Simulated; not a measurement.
BN:
```
BN
1.0
    2.49703     0.00000     0.00000
   -1.24852     2.16249     0.00000
    0.00000     0.00000     6.66180
B N
2 2
Cartesian
  0.00000   0.00000   4.99635
  0.00000   0.00000   1.66545
  1.24852   0.72083   1.66545
  0.00000   1.44166   4.99635
```

Relaxed with r²SCAN+D4.

Give charges and volumes of the independent atoms from Bader basins, r²SCAN+D4 (plane waves, PAW).



| atom | Bader charge (e) | Bader volume (Å³) |
|---|---|---|
| B1 | +2.30 | 1.9 |
| N3 | -2.30 | 16.1 |

Space group P6_3/mmc. The first step of the workflow began from a Materials Project structure, measured or hypothetical. Its sites differ from those of the usual phase in this space group: another stacking or structure type. The cell was relaxed with r²SCAN+D4 under the symmetry of its start; phonons on a q-mesh show no instability.

Potentials: the earlier of the program's two PAW sets. The files were generated under PBE; for other functionals the program regenerates the frozen cores, and for LDA and PBEsol the local potential too.
